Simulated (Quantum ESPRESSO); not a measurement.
Field gradients of Mg3ZnO4 from a PBE PAW density (pw.x of a modified build of Quantum ESPRESSO, JTH datasets) with the all-electron reconstruction of Petrilli and co-workers. The input of pw.x:

```
&CONTROL
  calculation = 'scf'
  prefix = 'x'
  pseudo_dir = './pseudo'
  outdir = './out'
  tprnfor = .true.
/
&SYSTEM
  ibrav = 0
  nat = 8
  ntyp = 3
  ecutwfc = 45
  ecutrho = 180
  occupations = 'fixed'
  nbnd = 37
/
&ELECTRONS
  conv_thr = 1e-11
/
ATOMIC_SPECIES
Mg 24.305 Mg.GGA_PBE-JTH.UPF
Zn 65.380 Zn.GGA_PBE-JTH.UPF
O 15.999 O.GGA_PBE-JTH.UPF
CELL_PARAMETERS angstrom
    4.280080000000     0.000000000000     0.000000000000
    0.000000000000     4.280080000000     0.000000000000
    0.000000000000     0.000000000000     4.280080000000
ATOMIC_POSITIONS crystal
Mg     0.000000000000     0.500000000000     0.500000000000
Mg     0.500000000000     0.000000000000     0.500000000000
Mg     0.500000000000     0.500000000000     0.000000000000
Zn     0.000000000000     0.000000000000     0.000000000000
O      0.500000000000     0.000000000000     0.000000000000
O      0.000000000000     0.500000000000     0.000000000000
O      0.000000000000     0.000000000000     0.500000000000
O      0.500000000000     0.500000000000     0.500000000000
K_POINTS automatic
5 5 5 0 0 0
```
The geometry is a computed Materials Project entry, not a measured one. It is Mg3ZnO4 in Pm-3m; whether this form has been observed was not checked. Stability against distortions was not tested.

Vzz is the sum of three terms, each taken along its main axis: the smooth valence density, the ions (nucleus and frozen core) with the augmentation charges of all other spheres, and the all-electron minus smooth density in the atom's own sphere. The split hangs on the datasets.  Cores are frozen. Against all-electron runs on small test molecules, this scheme's |Vzz| missed by −2 to +6 % on O.

```tsv
site	smooth valence density	ions and other spheres	own sphere	Vzz (a.u.)
O1 (atoms 5, 6, 7)	0.050	0.051	…	…
```

Question: What belongs in the gaps?

Answer: 
- O1 (atoms 5, 6, 7), own sphere: 0.309
- O1 (atoms 5, 6, 7), Vzz (a.u.): 0.410
